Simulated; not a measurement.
Relaxed NbN (rock salt):

```
CELL_PARAMETERS angstrom
      0.00000     2.21059     2.21059
      2.21059     0.00000     2.21059
      2.21059     2.21059     0.00000
ATOMIC_POSITIONS crystal
  N  0.00000 0.00000 0.00000
  Nb 0.50000 0.50000 0.50000
```

All values below come from PBE (plane waves to 420 eV, PAW, scalar-relativistic). k mesh 15×15×15 (Γ-centred), Fermi-Dirac smearing 0.05 eV. With partly filled bands, energies and forces of such displacements shift with the k mesh and the smearing. NbN is run without spin polarisation. NbN was relaxed with its symmetry unable to fall. The PAW data are the program's earlier set. This is a high-temperature form of NbN.

One atom of the cell was then moved (with its periodic images), all else fixed, and the forces (eV/Å) came out as:

| atom | Fx | Fy | Fz |
|---|---|---|---|
| N1 | -0.428 | -0.428 | 0.000 |
| Nb2 | 0.428 | 0.428 | 0.000 |

With two atoms only their relative shift counts; take N1 as fixed.

Q: Which atom was moved, and by which vector (Å)?

A: Nb2, by (-0.06, -0.06, 0.00), 0.09 Å in all.

(A displaced cell: forces are minus the slopes of the energy, force constants its curvatures, and phonons follow from these.)
